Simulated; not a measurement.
**Ti3Al2: balancing the decomposition**

Method: DFT PBE, scalar-relativistic, plane waves, PAW. Settings: cutoff 420 eV, Γ-centred meshes spaced at most about 0.3 Å⁻¹, and about 0.25 Å⁻¹ or finer for metals (2π included), Gaussian smearing. No spin polarisation.

Energies over the elements count from the elements' standard structures at the same level, with no fitted energy shifts.

Temperature and zero-point effects are left out.

A trial structure of Ti3Al2 (reached from: Y3H2 type (P6_3/mmc); relaxed: space group P6_3/mmc (No. 194), a = 2.883 Å, c = 24.586 Å) has a formation energy of 0.095 eV/atom. At its composition the lowest mixture among the elements and 7 reference phases computed alike (others may be missing) consists of these:

| phase | source | ΔE_f (eV/atom) |
| --- | --- | --- |
| TiAl (P4/mmm) | COD | -0.406 |
| Ti3Al (P6_3/mmc) | COD | -0.280 |

Q: Write the balanced decomposition and find its energy per atom, per formula unit and per mole of formula units.

A: Balancing Ti and Al gives 2 Ti3Al2 → 3 TiAl + Ti3Al. The left side holds 10 atoms, and the products take 6/10 (TiAl) and 4/10 (Ti3Al) of them. The mixture therefore lies at 6/10 × (-0.406) + 4/10 × (-0.280) = -0.356 eV/atom. The reaction energy is -0.356 − (0.095) = -0.451 eV/atom. Times 5 atoms that is -2.255 eV per Ti3Al2, and times 96.485 it is -218 kJ per mole of Ti3Al2. Decomposition is downhill, so the trial structure is unstable against this mixture.
